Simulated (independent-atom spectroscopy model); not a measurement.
**X-ray reflectivity of CdTe / SrTiO₃**

Simulated: specular X-ray reflectivity by Parratt recursion with Névot-Croce roughness and Henke factors; no beam divergence or background; θ is the grazing angle of incidence, not 2θ. Photon energy 17479.3 eV; layers from the top.

```tsv
layer	density (g/cm³)	thickness (nm)	roughness of its top (nm)
CdTe	5.82	3.87	0.74
SrTiO₃	5.12	substrate	0.48
```

(θ (°), log₁₀ R): (0.100, -0.03), (0.150, -0.51), (0.200, -1.49), (0.250, -2.04), (0.300, -2.48), (0.350, -2.87), (0.400, -3.23), (0.450, -3.58), (0.500, -3.90), (0.550, -4.19), (0.600, -4.45), (0.650, -4.70), (0.700, -4.95), (0.750, -5.21), (0.800, -5.49), (0.850, -5.81), (0.900, -6.16), (0.950, -6.55), (1.000, -6.94), (1.050, -7.29), (1.100, -7.55), (1.150, -7.75), (1.200, -7.94), (1.250, -8.17), (1.300, -8.46), (1.350, -8.82)

The reflectivity stays below one half from 0.15° on. Away from its ends the grid shows no minima deeper than 0.02 in log₁₀ R, and log₁₀ R is -8.8 at 1.35°.
